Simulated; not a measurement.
HfO₂:
```cif
data_Hf4O8
_chemical_formula_sum 'Hf4 O8'
_space_group_name_H-M_alt 'Fm-3m'
_space_group_IT_number 225
_space_group_name_Hall '-F 4 2 3'
_cell_length_a 5.04451
_cell_length_b 5.04451
_cell_length_c 5.04451
_cell_angle_alpha 90.000
_cell_angle_beta 90.000
_cell_angle_gamma 90.000
loop_
_atom_site_label
_atom_site_type_symbol
_atom_site_symmetry_multiplicity
_atom_site_Wyckoff_symbol
_atom_site_fract_x
_atom_site_fract_y
_atom_site_fract_z
_atom_site_occupancy
Hf1 Hf 4 a 0.00000 0.00000 0.00000 1
O1 O 8 c 0.25000 0.25000 0.25000 1
```
(The calculation used a cell of 3 atoms; values per cell refer to that cell.)

Relaxed with PBEsol.

Give the optical modes at the zone centre with their infrared activity from DFPT, PBEsol in a plane-wave PAW code.

Transverse frequencies, without the LO–TO term; a row sums one degenerate level.

```json
[
 {"ω (cm⁻¹)": "236", "degeneracy": "3", "IR ((D/Å)²/amu)": "78.94", "activity": "IR", "symmetry": "T1u"},
 {"ω (cm⁻¹)": "580", "degeneracy": "3", "IR ((D/Å)²/amu)": "0.00", "activity": "IR-inactive", "symmetry": "T2g"}
]
```

How high does the top mode go among those that the LO–TO term moves?

617 cm⁻¹ for q along x.

This is a known high-temperature phase of the composition, computed here at zero pressure and temperature. The PBEsol relaxation kept the symmetry of its start. At this level the phase is dynamically unstable (imaginary phonons). The run is not spin-polarised. Spin–orbit coupling is left out wherever it is not named.

Potentials: the earlier of the program's two PAW sets. The files were generated under PBE; for other functionals the program regenerates the frozen cores, and for LDA and PBEsol the local potential too.
